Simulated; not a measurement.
A plane-wave DFT run (scalar-relativistic PAW potentials unless the input names others): input and command.

```yaml
crystal:
  lattice:
    - [1.7053431359, -5.2073411278, 0.0]
    - [1.7053431359, 5.2073411278, 0.0]
    - [0.0, 0.0, 3.1314346738]
  atoms:
    - { symbol: Ga, position: [0.8406110045, 0.1593889955, 0.75] }
    - { symbol: Ga, position: [0.1593889955, 0.8406110045, 0.25] }
    - { symbol: B, position: [0.4900704327, 0.5099295673, 0.75] }
    - { symbol: B, position: [0.5099295673, 0.4900704327, 0.25] }
basis:
  ecutwfc: 420
kpoints:
  mp_grid: { grid: [14, 14, 14] }
hamiltonian:
  xc: pbesol
scf:
  occupations: { method: gaussian, width: 0.1 }
output:
  forces: true
  eigenvalues: true
  stress: true
```

```bash
dft run input.yaml --threads 1 --pin off --max-ram 2560MiB --backend cpu --events-out ev --progress --plain --runs-dir out
```

Abridged log:
```
Pseudopotentials: kind: paw
Pseudopotential: Ga, paw, valence charge 13, recommended cutoff 420 eV (normal)
Pseudopotential: B, paw, valence charge 3, recommended cutoff 420 eV (normal)
Functional definition: PBEsol
Crystal: 4 atoms, lattice volume = 55.616 Å³
Basis set: ecut = 420 eV, 1083 PW (Γ), exchange–correlation on 80×80×48 points (8 copies of the dense FFT grid, shifted against one another)
Bands: 20, of which v1, the nominal top of the filled ones, is band 16 counted from 1 (15 counted from 0)
Symmetry: 8 space group operations
Space group: Cmcm (ITA 63), of the structure as read, at distance tolerance 3.8e-5 Å
k-points: 456 of 2744
Initial density: superposition of atomic densities (neutral atoms: chi_scale 0, normalization atom), corrected by the library's trained network
Initial wavefunctions: pseudopotential atomic-orbital guess
Functional: x = pbesol(κ = 0.804, μ = 0.12345679), c = pbesol(β = 0.046)
SCF iter   1: F=—  HF=-7790.171833 eV  |F-HF|=—  |Δ(HF+E_count)|=         —  Δρ=3.95e-3  dr2=1.01e-2  ethr=1.77e-3  ⟨swp⟩=5.4  Hψ=89115  notcnv=0  defer=201
automatic band count: the SCF goes on with 24 bands, as 20 were too few: the levels above may hold too much charge
SCF iter   2: F=—  HF=-7790.168961 eV  |F-HF|=—  |Δ(HF+E_count)|=   2.87e-3  Δρ=2.28e-3  dr2=3.44e-3  ethr=3.17e-5  ⟨swp⟩=1.0  Hψ=14631  notcnv=0  defer=251
SCF iter   3: F=—  HF=-7790.168126 eV  |F-HF|=—  |Δ(HF+E_count)|=   8.36e-4  Δρ=3.99e-4  dr2=9.85e-5  ethr=1.08e-5  ⟨swp⟩=2.2  Hψ=11683  notcnv=0  defer=251
SCF iter   4: F=—  HF=-7790.168121 eV  |F-HF|=—  |Δ(HF+E_count)|=   5.35e-6  Δρ=1.86e-4  dr2=1.69e-5  ethr=3.08e-7  ⟨swp⟩=2.1  Hψ=17022  notcnv=0  defer=251
SCF iter   5: F=—  HF=-7790.168120 eV  |F-HF|=—  |Δ(HF+E_count)|=   9.54e-7  Δρ=4.40e-5  dr2=5.68e-7  ethr=5.28e-8  ⟨swp⟩=2.2  Hψ=15763  notcnv=0  defer=251
SCF iter   6: F=—  HF=-7790.168119 eV  |F-HF|=—  |Δ(HF+E_count)|=   3.43e-7  Δρ=2.07e-5  dr2=1.71e-7  ethr=3.13e-10  ⟨swp⟩=8.7  Hψ=58757  notcnv=0
SCF iter   7: F=-7790.168119 eV  HF=-7790.168119 eV  |F-HF|=3.82e-9  |Δ(HF+E_count)|=   1.53e-7  Δρ=4.38e-6  dr2=9.92e-9  ethr=3.13e-10  ⟨swp⟩=4.4  Hψ=37787  notcnv=0
SCF 1 converged in 7 iterations: F = -7790.168119 eV  dr2 = 9.92e-9
SCF converged after 7 iterations
Free energy (F): -7790.168119 eV
Harris-Foulkes:  -7790.168119 eV  (|F-HF|=3.82e-9)
Internal energy: -7790.162411 eV  (E = F + TS)
E sigma→0 (E₀):  -7790.165265 eV
Entropy (-TS):   -0.005708 eV (-1.427 meV/atom)
Fermi energy:    8.597376 eV
--- Forces (eV/Å), atoms counted from 1 ---
  atom   1  Ga     0.00000000    -0.04218772     0.00000000
  atom   2  Ga     0.00000000     0.04218772     0.00000000
  atom   3  B      0.00000000     0.02753400     0.00000000
  atom   4  B      0.00000000    -0.02753400     0.00000000
--- Stress (GPa, compression-positive) ---
       -3.581508       0.000000       0.000000
        0.000000      -3.557075       0.000000
        0.000000       0.000000      -1.926765
  P = ⅓ Tr σ = -3.0218 GPa (-30.218 kbar)
```

Apart from outputs, empty bands and the relaxation, which only the reference makes, the input differs from a reference run on usual settings in hamiltonian.xc: "pbe" → "pbesol". The reference, at the same geometry, ended its own course with pressure 0.02 GPa, largest force 0.001 eV/Å, no gap on the mesh. This run converged in 7 SCF iterations with a total energy on another zero, pressure -3.02 GPa, largest force 0.042 eV/Å, no gap on the mesh.

The run took 44 s on 1 thread of Intel(R) Xeon(R) Platinum 8259CL CPU @ 2.50GHz (Skylake/Cascade Lake), on a shared host, peak memory 0.78 GiB.